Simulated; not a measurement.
BeSe:
```xyz
2
Lattice="3.0663 0.0000 0.0000 0.0000 3.0663 0.0000 0.0000 0.0000 3.0663" Properties=species:S:1:pos:R:3 pbc="T T T"
Be     0.0000     0.0000     0.0000
Se     1.5331     1.5331     1.5331
```

Relaxed with PBEsol. Special points in fractions of this cell's reciprocal vectors: Γ (0.000, 0.000, 0.000); X (0.000, 0.500, 0.000); M (0.500, 0.500, 0.000); R (0.500, 0.500, 0.500).

Problem. List the band energies nearest the Fermi level at these points for the unnamed program at the PBEsol with spin–orbit coupling level (PAW).

Solution. In eV from the Fermi level; about four levels below and three above (degenerate sets whole), none deeper than 8.9 eV; … stands for higher levels left out; points with the same levels are listed once.

```tsv
k	below	above
Γ	-1.37 -1.37 -1.37 -1.37	0.87 0.87 4.98 4.98 4.98 4.98
X	-8.45 -8.45	0.25 0.25 0.61 0.61
M	-6.58 -6.58 -1.97 -1.97	1.57 1.57 6.91 6.91
R	-0.56 -0.56 -0.56 -0.56 -0.56 -0.56	2.68 2.68 …
```

Space group Pm-3m (CsCl type). The cell is a constructed one: a structure type filled with these elements; neither database checked (COD, Materials Project) lists it. COD files the formula under space group No. 216, so this cell is another polymorph or a model. Whether it is the stable phase at ambient conditions was not checked. Symmetry was held in the PBEsol relaxation. At this level the phase is dynamically unstable (imaginary phonons).

Potentials: the earlier of the program's two PAW sets. The files were generated under PBE; for other functionals the program regenerates the frozen cores, and for LDA and PBEsol the local potential too.
